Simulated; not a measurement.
TaAs4Si2:
```
CELL_PARAMETERS angstrom
      3.68725     0.00000     0.00000
     -1.84362     3.19325     0.00000
      0.00000     0.00000    46.00000
ATOMIC_POSITIONS crystal
  As 0.33333 0.66667 0.39205
  Si 0.66667 0.33333 0.41559
  As 0.66667 0.33333 0.46668
  Ta 0.00000 0.00000 0.50000
  As 0.66667 0.33333 0.53332
  Si 0.66667 0.33333 0.58441
  As 0.33333 0.66667 0.60795
```
The layer is periodic in x and y and isolated along z.

Relaxed with PBE.

Problem. All from plane-wave PAW PBE, unless another level is named. Give the highest zone-centre frequency.

Solution. 55.4 meV.

Problem. Predict the dynamical stability at Γ.

Solution. no clearly imaginary mode.

Space group P-6m2 (MA2Z4 (prismatic core, outer Z over the empty site)-type). The layer was typed in or built on a layer type; whether it exists free-standing was not checked. Symmetry was held in the PBE relaxation. The workflow began spin-polarised and lost its moments. The cell computed holds only one metal atom (Ta), so no antiferromagnetic order was within reach. Scalar-relativistic: spin–orbit coupling is off unless named, which matters more the heavier the elements.

Potentials: the later of the program's two PAW sets.
